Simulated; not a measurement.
AgI:
```cif
data_AgI
_chemical_formula_sum 'Ag1 I1'
_space_group_name_H-M_alt 'P 1'
_space_group_IT_number 1
_cell_length_a 4.56086
_cell_length_b 4.56086
_cell_length_c 4.56086
_cell_angle_alpha 60.000
_cell_angle_beta 60.000
_cell_angle_gamma 60.000
loop_
_space_group_symop_operation_xyz
  'x, y, z'
loop_
_atom_site_label
_atom_site_type_symbol
_atom_site_fract_x
_atom_site_fract_y
_atom_site_fract_z
_atom_site_occupancy
Ag1 Ag 0.00000 0.00000 0.00000 1
I1 I 0.25000 0.25000 0.25000 1
```

Relaxed with PBEsol. 

**Question.** HSE06 on this cell (PAW) gives a gap of 2.49 eV. What does PBEsol give?

**Answer.** 1.20 eV.

Cost on shared cores: the PBEsol run (SCF on a 8×8×8 mesh, then bands and DOS) about 40 core-seconds (a rough figure), the HSE06 run (SCF on 6×6×6, then a few points) about 5 core-minutes (a rough figure); the tasks are unlike.

Space group F-43m (zinc blende). The cell was relaxed with PBEsol under the symmetry of its start. No spin polarisation was allowed. Scalar-relativistic: spin–orbit coupling is off unless named, which matters more the heavier the elements.

Potentials: the earlier of the program's two PAW sets. The files were generated under PBE; for other functionals the program regenerates the frozen cores, and for LDA and PBEsol the local potential too.

The program is a plane-wave DFT code.
